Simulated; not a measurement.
# NaScC$_{2}$, a known structure type with other elements, at an estimated volume

```
Na Sc C
1.0
     3.19972    0.00000    0.00000
    -1.59986    2.77104    0.00000
     0.00000   -1.84736    5.48108
Na Sc C
1 1 2
Direct
  0.50000 0.00000 0.50000
  0.00000 0.00000 0.00000
  0.26200 0.52400 0.78600
  0.73800 0.47600 0.21400
```

Level: PBE, no spin polarisation; 420 eV; 10×10×10 Γ-centred mesh; fermi-dirac occupations (width 0.1 eV); the program, fixed geometry.

(1) What is the formation energy?

(2) What happens at the Fermi level?

(3) What do density and ELF say about some of the short contacts?

(4) Which atom feels the largest force, and which way?

Origin: a known structure type with other elements, at an estimated volume, so it need not be a known compound. Caveats: many states at the Fermi level without spin polarisation, so a magnetic state may lie lower; atoms or cell far from equilibrium.

Answers

(1) 1.27 eV an atom against the elements' usual phases (free molecules for gases, crystals otherwise, with no correction for O₂ or N₂), so at this geometry it isn't bound against them. Relaxing would lower it.

(2) It is a metal, with about 2 states/eV a cell as the mean within 0.25 eV of the Fermi level, mostly C p (80 %) and Sc d (14 %).

(3) Sc–C at 2.19 Å: least valence density 0.47 e/Å³ and ELF 0.24 there. Na–C at 2.42 Å: least valence density 0.14 e/Å³ and ELF 0.05 there. Both are smooth PAW fields, read partly inside the augmentation spheres.

(4) The largest is on C4 (and as large on other atoms): 0.79 eV/Å, components (0.00, 0.00, -0.79). It makes 58° with the line to a nearest neighbour, Sc2 at 2.19 Å.

The run behind this (4 atoms in its input) took 32 s of wall time on one thread (processor not recorded). The command was `dft run input.yaml --threads 1 --pin off --max-ram 2560MiB --backend cpu --events-out ev --progress --plain --runs-dir out`. The program was a development build.
